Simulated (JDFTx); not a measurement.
CuSn(0001) slab cut from bulk CuSn (space group P6_3/mmc, indices of the conventional cell, lattice of the Materials Project entry mp-10598, not re-optimised): 7 atoms in 7 planes, a 1x1 cell of 14.83 Å² (|a| = 4.138, |b| = 4.138 Å), 7.4 Å between the outermost planes, Cu outermost, slab composition Cu4Sn3, cell height 23.5 Å, 6×6×1 k mesh, Fermi smearing 0.01 Ha, no spin polarisation. Whether this polymorph is the ambient one wasn't checked.

Profiles through the double layer of this slab, charged, in CANDLE, water, 1 M NaCl; PBE, GBRV ultrasoft potentials, plane waves to 20/100 Ha, a modified build of JDFTx. z is the height above the outermost atoms, φ the plane-averaged electrostatic potential energy of an electron (zero in the bulk liquid), ρ_b the bound charge of solvent and ions, s the cavity shape function (0 in the solid, 1 in the liquid).

```json
[
 {"z (Å)": "1.02", "n (e/Å³)": "0.0409", "s": "0.00", "φ (eV)": "-1.565", "ρ_b (10⁻³ e/Å³)": "-1.52"},
 {"z (Å)": "1.49", "n (e/Å³)": "0.0101", "s": "0.01", "φ (eV)": "-0.454", "ρ_b (10⁻³ e/Å³)": "-8.71"},
 {"z (Å)": "1.96", "n (e/Å³)": "0.0026", "s": "0.11", "φ (eV)": "-0.102", "ρ_b (10⁻³ e/Å³)": "-4.66"},
 {"z (Å)": "2.43", "n (e/Å³)": "0.0007", "s": "0.38", "φ (eV)": "-0.059", "ρ_b (10⁻³ e/Å³)": "-0.01"},
 {"z (Å)": "2.90", "n (e/Å³)": "0.0002", "s": "0.68", "φ (eV)": "-0.045", "ρ_b (10⁻³ e/Å³)": "0.07"},
 {"z (Å)": "3.37", "n (e/Å³)": "0.0001", "s": "0.92", "φ (eV)": "-0.037", "ρ_b (10⁻³ e/Å³)": "0.01"},
 {"z (Å)": "3.84", "n (e/Å³)": "0.0000", "s": "1.00", "φ (eV)": "-0.032", "ρ_b (10⁻³ e/Å³)": "0.00"},
 {"z (Å)": "4.31", "n (e/Å³)": "0.0000", "s": "1.00", "φ (eV)": "-0.027", "ρ_b (10⁻³ e/Å³)": "-0.01"},
 {"z (Å)": "4.78", "n (e/Å³)": "0.0000", "s": "1.00", "φ (eV)": "-0.023", "ρ_b (10⁻³ e/Å³)": "-0.01"},
 {"z (Å)": "5.25", "n (e/Å³)": "0.0000", "s": "1.00", "φ (eV)": "-0.020", "ρ_b (10⁻³ e/Å³)": "-0.01"},
 {"z (Å)": "5.72", "n (e/Å³)": "0.0000", "s": "1.00", "φ (eV)": "-0.017", "ρ_b (10⁻³ e/Å³)": "-0.01"},
 {"z (Å)": "6.19", "n (e/Å³)": "0.0000", "s": "1.00", "φ (eV)": "-0.015", "ρ_b (10⁻³ e/Å³)": "-0.01"},
 {"z (Å)": "6.66", "n (e/Å³)": "0.0000", "s": "1.00", "φ (eV)": "-0.013", "ρ_b (10⁻³ e/Å³)": "-0.01"},
 {"z (Å)": "7.13", "n (e/Å³)": "0.0000", "s": "1.00", "φ (eV)": "-0.011", "ρ_b (10⁻³ e/Å³)": "-0.01"},
 {"z (Å)": "7.60", "n (e/Å³)": "0.0000", "s": "1.00", "φ (eV)": "-0.009", "ρ_b (10⁻³ e/Å³)": "-0.01"}
]
```

Task: Is the electrode positively or negatively charged, and roughly by how much?

Result: Positively: σ = 11.3 μC/cm² per face. The liquid's bound charge is of the opposite sign overall, and far from the surface φ decays with the screening length (3.0 Å).
